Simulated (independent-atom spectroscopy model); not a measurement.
## X-ray fluorescence of Cs₃Y₂Cl₉

Material: Cs₃Y₂Cl₉, density 3.25 g/cm³ (from a DFT-relaxed cell). Calculated with the Sherman equation for a thick sample under monochromatic light: primary fluorescence only, ideal detector. Only a fixed set of main lines is modelled (Kα, Kβ; from Sc Lℓ, Lη, Lα, Lβ1-4,6,15, Lγ1-3; from Gd Mα and Mβ, which are rough), and Siegbahn partners within 80 eV are merged at their weighted mean. Lines under 1 keV or 0.3 % are left out.

Conditions: 20.216 keV photons, incidence 45°, take-off 45° from the surface.

```csv
energy (keV),assignment,relative intensity,depth (μm)
4.285,"Cs Lα1,2",0.69,4.2
4.620,Cs Lβ1,0.49,5.0
4.690,"Cs Lβ3,4",0.34,5.2
14.933,"Y Kα1,2",100.0,33
16.734,"Y Kβ1,3",19.1,39
17.013,Y Kβ2,2.7,39
```

The depth is the 1/e sampling depth of each line in this geometry.

Q: How do the shares of the listed intensity compare with the atomic fractions?

A: Y: 98.8 % of the intensity, 14.3 % of the atoms; Cs: 1.2 % of the intensity, 21.4 % of the atoms. Excitation, fluorescence yield and absorption in the matrix differ from line to line. No peak is listed for Cl (not excited, outside the range or under the cut).
